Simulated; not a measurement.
SnSe (rock salt, Fm-3m) at seven volumes, plane-wave PAW PBE, scaled uniformly. One row is withheld.

```tsv
V (Å³/atom)	P (GPa)
25.272	5.79
26.105	3.61
26.939	?
27.772	0.14
28.605	-1.22
29.438	-2.38
30.271	-3.38
```

Q: Fit the shown pressures and predict the withheld one.

A: P = (3/2)B₀(x^(7/2) − x^(5/2))[1 + (3/4)(B′ − 4)(x − 1)] with x = (V₀/V)^(2/3). Least squares on the six rows gives V₀ = 27.854 Å³/atom, B₀ = 48.4 GPa, B′ = 4.24. At V = 26.939, x = 1.0225 and P = 1.74 GPa. The run itself gave 1.74 GPa.

The cell is a constructed one: a structure type filled with these elements; the Crystallography Open Database files this formula in space group No. 225, but the cells were not matched. It is not the phase usual at ambient conditions (space group No. 62). The PBE relaxation kept the symmetry of its start; its stability against distortions is not shown here. Spin–orbit coupling is left out wherever it is not named.

Potentials: the later of the program's two PAW sets.
